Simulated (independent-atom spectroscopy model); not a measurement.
X-ray fluorescence of LiV₄O₈

Material: LiV₄O₈, density 3.774 g/cm³ (from a DFT-relaxed cell). Simulated primary fluorescence of a thick homogeneous sample (Sherman equation, xraylib cascade cross sections); no secondary enhancement or detector response. Only a fixed set of main lines is modelled (Kα, Kβ; from Sc Lℓ, Lη, Lα, Lβ1-4,6,15, Lγ1-3; from Gd Mα and Mβ, which are rough), and Siegbahn partners within 80 eV are merged at their weighted mean. Lines under 1 keV or 0.3 % are left out.

Input settings:

```yaml
task: "xrf"
elements: ["Li", "V", "O"]
counts: [1, 4, 8]
density: 3.774   # g/cm^3
photon_energy: 20.216   # keV
incidence_angle: 30   # deg
take_off_angle: 60   # deg
```

Conditions: 20.216 keV photons, incidence 30°, take-off 60° from the surface.

```
energy (keV)  assignment  relative intensity  depth (μm)
       4.950     V Kα1,2               100.0          24
       5.427     V Kβ1,3                16.1          30
```

The depth is the 1/e sampling depth of each line in this geometry.

No peak is listed for Li, O: its lines are not excited, lie outside the range or fall under the cut.
